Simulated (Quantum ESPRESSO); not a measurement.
```
CELL_PARAMETERS angstrom
      5.03769     0.00000     0.00000
      0.00000     3.12544     0.00000
     -0.00335     0.00000     5.41117
ATOMIC_POSITIONS crystal
  Al 0.50010 0.50000 0.16730
  Al 0.00080 0.50000 0.83500
  Al 0.00090 0.00000 0.33160
  Ga 0.49970 0.00000 0.66620
  N  0.11010 0.00000 0.66630
  N  0.12260 0.50000 0.16720
  N  0.62590 0.50000 0.84130
  N  0.62350 0.00000 0.32530
```
The cell comes from the Materials Project (a computed structure). It is Al3GaN4 in Pm; whether this form has been observed was not checked. Stability against distortions was not tested.

A lattice sum over point charges, one formal value an element (Al +3, Ga +3, N -3), with no Sternheimer factor, costs far less than a self-consistent run. Taken along the main axis of each site's self-consistent tensor, it gives:

| site | V along that axis, point charges (a.u.) |
|---|---|
| Al1 (atom 1) | 0.003 |
| Al2 (atom 2) | 0.007 |
| Al3 (atom 3) | 0.006 |
| Ga (atom 4) | 0.002 |
| N1 (atom 5) | -0.019 |
| N3 (atom 7) | 0.014 |
| N4 (atom 8) | -0.015 |

Task: How do the values of a PBE PAW density (pw.x of a modified build of Quantum ESPRESSO, JTH datasets) with the all-electron reconstruction of Petrilli and co-workers compare?

Result: 
| site | Vzz, PAW (a.u.) | PAW over point charges |
|---|---|---|
| Al1 | 0.043 | – |
| Al2 | 0.033 | 4.7 |
| Al3 | 0.037 | 6.3 |
| Ga | 0.133 | – |
| N1 | 0.194 | -10 |
| N3 | -0.211 | -15 |
| N4 | 0.210 | -14 |
Along that axis the sign differs on N1, N3, N4.  Cores are frozen. Against all-electron runs on small test molecules, this scheme's |Vzz| missed by −7 % on Al, −8 % on Ga, under 1 % on N.
